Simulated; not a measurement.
Values for one crystal, relaxed and computed with PBEsol (plane waves, PAW); other levels are named.

```yaml
volume_per_atom: 12.65 Å³
band_gap: 2.15 eV (indirect)
HSE06 gap on the PBEsol cell: 3.59 eV
valence_band_maximum: at R
Electron effective mass, band 2 of 3 at the edge: 0.26 along [100], 0.45 along [110], 0.36 along [111] (mₑ)
Electron effective mass, band 3 of 3 at the edge: 0.26 along [100], 0.26 along [110], 0.36 along [111] (mₑ)
Electronic dielectric constant ε∞ (DFPT): 5.44
```

Q: Which compound is it?
(A) KTaO3, cubic perovskite
(B) SiO2, rutile
(C) SiO2, Pbcn (Si on 4c, O on 8d)
(D) TiO2, Pbca (Ti on 8c, O on 8c, O on 8c)

A: A, KTaO3, cubic perovskite

Space group Pm-3m (cubic perovskite). The PBEsol relaxation kept the symmetry of its start. No spin polarisation was allowed. Spin–orbit coupling is left out wherever it is not named.

Potentials: the earlier of the program's two PAW sets. The files were generated under PBE; for other functionals the program regenerates the frozen cores, and for LDA and PBEsol the local potential too.
